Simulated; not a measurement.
Relaxed-ion elastic tensor of LaAl2Si2 in space group P-3m1 (No. 164; La on 1a, Al on 2d, Si on 2d) in GPa (Voigt order), plane-wave PAW PBE; density 3.78 g/cm³, 21.86 Å³ per atom.

```tsv
	1	2	3	4	5	6
1	120	40.9	53.4	-16.4	0.0	0.0
2	40.9	120	53.4	16.4	0.0	0.0
3	53.4	53.4	127	0.0	0.0	0.0
4	-16.4	16.4	0.0	47.6	0.0	0.0
5	0.0	0.0	0.0	0.0	47.6	-16.4
6	0.0	0.0	0.0	0.0	-16.4	39.5
```

**Question.** Is the crystal mechanically stable?

**Answer.** Yes: the smallest eigenvalue of C is 26.6 GPa.

**Question.** Work out the Voigt, Reuss and Hill averages.

**Answer.** K_V = 73.6, K_R = 73.1, K_H = 73.3; G_V = 41.5, G_R = 36.2, G_H = 38.9 GPa.

**Question.** Give Young's modulus, Poisson's ratio, Pugh's ratio and the universal anisotropy index.

**Answer.** E = 9KG/(3K + G) = 99.1 GPa; ν = 0.27; K/G = 1.89 (ductile by the Pugh limit of 1.75); A_U = 5G_V/G_R + K_V/K_R − 6 = 0.75.

**Question.** Estimate the sound speeds and the Debye temperature.

**Answer.** v_l = √((K + 4G/3)/ρ) = 5750 m/s, v_t = √(G/ρ) = 3210 m/s, mean 3570 m/s; Θ = (h/k)(3n/4πV)^(1/3) v_m = 380 K.

**Question.** How much does each axis shrink under pressure?

**Answer.** Linear compressibilities β_i = Σ_j S_ij (j = 1 to 3): x 5.0, y 5.0, z 3.7 per TPa.

The first step of the workflow began from a Materials Project structure, measured or hypothetical; the Crystallography Open Database copy checked does not list it. Its standing as an ambient phase is unchecked. The cell was relaxed with PBE under the symmetry of its start; of distortions, only those at the zone centre were tested. As this level gives no gap, shear constants depend on the k-mesh and smearing (Fermi–Dirac, 0.1 eV here). Spin–orbit coupling is left out wherever it is not named.

Potentials: the later of the program's two PAW sets.
